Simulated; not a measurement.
With r²SCAN in a plane-wave PAW code, Ti2Cu in the MoSi2 or CaC2 type structure (I4/mmm) relaxes to a = 2.922 Å, c = 10.682 Å. Its formation energy from the elements is -0.12 eV/atom, with no fitted shifts.

Electronic character: metallic (no gap).

The first step of the workflow began from a Materials Project structure, measured or hypothetical; the Crystallography Open Database copy checked does not list it. With Ti and Cu taken as one species the cell has the higher symmetry I4/mmm, so it may be an ordered model of a mixed-site phase. Whether it is the stable phase at ambient conditions was not checked. Symmetry was held in the r²SCAN relaxation; whether a distortion lowers the energy is not shown. The run is not spin-polarised. Axis ratios of metals converge slowly with the k-mesh, so a and c are less sure than the volume. The references are the lowest solids computed at this level, not always the standard phases.

Potentials: the later of the program's two PAW sets.
